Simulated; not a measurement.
CuI (zinc blende, F-43m) at seven volumes, the unnamed program at the r²SCAN level (PAW), scaled uniformly. One row is withheld.

| V (Å³/atom) | P (GPa) | gap on the k-mesh (eV) |
|---|---|---|
| 24.852 | 5.27 | 1.97 |
| 25.672 | 3.18 | 1.86 |
| 26.491 | ? | ? |
| 27.310 | 0.00 | 1.67 |
| 28.130 | -1.20 | 1.58 |
| 28.949 | -2.19 | 1.51 |
| 29.768 | -3.02 | 1.43 |

Q: Fit the shown pressures and predict the withheld one.

A: P = (3/2)B₀(x^(7/2) − x^(5/2))[1 + (3/4)(B′ − 4)(x − 1)] with x = (V₀/V)^(2/3). Least squares on the six rows gives V₀ = 27.311 Å³/atom, B₀ = 43.8 GPa, B′ = 5.17. At V = 26.491, x = 1.0205 and P = 1.44 GPa. The run itself gave 1.44 GPa.

Q: Do the same for the gap.

A: A parabola in y = ln(V/V₀) gives E_g = 1.67 + (-3.0)y + (2)y² eV; at y = -0.0305 that is 1.76 eV. The run gave 1.76 eV.

The cell was relaxed with r²SCAN under the symmetry of its start; phonons on a q-mesh show no instability. The run is not spin-polarised. Spin–orbit coupling is left out wherever it is not named.

Potentials: the later of the program's two PAW sets.
